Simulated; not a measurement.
AlN (rock salt, Fm-3m) at seven volumes, r²SCAN (plane waves, PAW), scaled uniformly. One row is withheld.

```tsv
V (Å³/atom)	P (GPa)	gap on the k-mesh (eV)
7.488	?	?
7.735	19.28	5.90
7.981	8.94	5.84
8.228	0.01	5.52
8.475	-7.69	5.23
8.722	-14.34	4.94
8.969	-20.07	4.68
```

Fit the shown pressures and predict the withheld one.

P = (3/2)B₀(x^(7/2) − x^(5/2))[1 + (3/4)(B′ − 4)(x − 1)] with x = (V₀/V)^(2/3). Least squares on the six rows gives V₀ = 8.228 Å³/atom, B₀ = 276 GPa, B′ = 3.95. At V = 7.488, x = 1.0648 and P = 31.33 GPa. The run itself gave 31.30 GPa.

Do the same for the gap.

A parabola in y = ln(V/V₀) gives E_g = 5.53 + (-8.2)y + (-23)y² eV; at y = -0.0942 that is 6.09 eV. The run gave 5.84 eV, so one smooth curve does not hold; the edges may move to other bands or points.

This is a known high-pressure phase of the composition, computed here without temperature at the pressures listed. Symmetry was held in the r²SCAN relaxation; phonons on a q-mesh at the relaxed volume (8.228 Å³/atom) show no instability.

Potentials: the later of the program's two PAW sets.
